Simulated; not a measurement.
Starting cell, hypothetical YSi (rock salt):

```xyz
2
Lattice="0.0000 2.8717 2.8717 2.8717 0.0000 2.8717 2.8717 2.8717 0.0000" Properties=species:S:1:pos:R:3 pbc="T T T"
Si     0.0000     0.0000     0.0000
Y      2.8717     2.8717     2.8717
```

In this cell atom 2 (Y, nearest neighbour Si at 2.872 Å; its periodic images, 4.1 Å or more away, move with it) is moved by u·(0.707, 0.707, 0.000) + v·(0.000, 0.000, 1.000); the rest is frozen.

The numbers are results of PBEsol (plane waves to 420 eV, PAW, scalar-relativistic), not measurements. k mesh 11×11×11 (Γ-centred), Fermi-Dirac smearing 0.05 eV. The energy includes the smearing's −TS. With partly filled bands, energies and forces of such displacements shift with the k mesh and the smearing. YSi is run without spin polarisation. YSi was placed on the rocksalt prototype; in this space group it isn't among the measured cells at hand, so it is a hypothetical phase, unless it forms under other conditions. YSi was relaxed with its symmetry unable to fall. The zero of ΔE is the undisplaced structure. Axes are in Å.

Problem. Predict the ΔE (meV/cell) at all points of the grid u = -0.430, -0.215, 0.000, 0.215, 0.430 by v = -0.430, -0.215, 0.000, 0.215, 0.430.

Solution. ΔE (meV/cell), with u across and v down:

| v \ u | -0.430 | -0.215 | 0.000 | 0.215 | 0.430 |
|---|---|---|---|---|---|
| -0.430 | 1067 | 760 | 662 | 760 | 1067 |
| -0.215 | 674 | 273 | 142 | 273 | 674 |
| 0.000 | 564 | 137 | 0 | 137 | 564 |
| 0.215 | 674 | 273 | 142 | 273 | 674 |
| 0.430 | 1067 | 760 | 662 | 760 | 1067 |

(For displaced atoms, the force is minus the slope of the energy, and its curvature is a force constant, which sets phonon frequencies.)
